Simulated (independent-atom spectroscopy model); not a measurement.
Calculated thin-foil intensities (RBEB ionisation, xraylib yields and rates) for an ideal detector. Only a fixed set of main lines is modelled (Kα, Kβ; from Sc Lℓ, Lη, Lα, Lβ1-4,6,15, Lγ1-3; from Gd Mα and Mβ, which are rough), and Siegbahn partners within 80 eV are merged at their weighted mean. Lines under 0.5 % are left out. Conditions: 300 keV beam, spectrum up to 20 keV.

Question: Which composition gives this spectrum?

```
energy (keV)  relative intensity
       0.525                49.0
       1.185                26.4
       1.217                10.6
       1.293                 4.3
       1.339                 1.6
       1.481               100.0
       1.523                0.50
       1.526                43.0
       1.598                 5.8
       4.121                 1.8
       4.529                0.57
       4.649                46.5
       5.042                20.7
       5.062                 3.2
       5.143                 4.9
       5.362                 2.0
       5.384                 7.6
       5.792                 3.5
       6.050                0.58
       6.054                47.9
       6.069                 1.9
       6.687                 4.2
       6.713                21.6
       6.832                 6.0
       7.102                 8.1
       7.790                 3.8
       8.098                 2.5
      11.908                75.8
      13.290                11.6
      13.469                0.87
```

In this model the signal per atom, relative to the largest, is 0.490 for the peak at 0.525, 0.958 for the peak at 6.054, 1.00 for the peak at 1.481, 0.931 for the peak at 4.649.

A. LaGd₃Br₄O₄
B. La₂Gd₂Br₂O₃
C. La₃GdBr₄O₄
D. LaGdBr₂O₂

Answer: D. Assignments: 0.525 O Kα1,2, 1.185 Gd Mα1,2, 1.217 Gd Mβ, 1.293 Br Lℓ, 1.339 Br Lη, 1.481 Br Lα1,2, 1.523 Br Lβ6, 1.526 Br Lβ1, 1.598 Br Lβ3,4, 4.121 La Lℓ, 4.529 La Lη, 4.649 La Lα1,2, 5.042 La Lβ1, 5.062 La Lβ4, 5.143 La Lβ3, 5.362 Gd Lℓ, 5.384 La Lβ2,15, 5.792 La Lγ1, 6.050 Gd Lη, 6.054 Gd Lα1,2, 6.069 La Lγ2,3, 6.687 Gd Lβ4, 6.713 Gd Lβ1, 6.832 Gd Lβ3, 7.102 Gd Lβ2,15, 7.790 Gd Lγ1, 8.098 Gd Lγ2,3, 11.908 Br Kα1,2, 13.290 Br Kβ1,3, 13.469 Br Kβ2. Intensity over signal per atom gives O 49.0/0.490 ≈ 100, Gd 47.9/0.958 ≈ 50, Br 100.0/1.00 ≈ 100, La 46.5/0.931 ≈ 50, in the ratio 2 : 1 : 2 : 1.
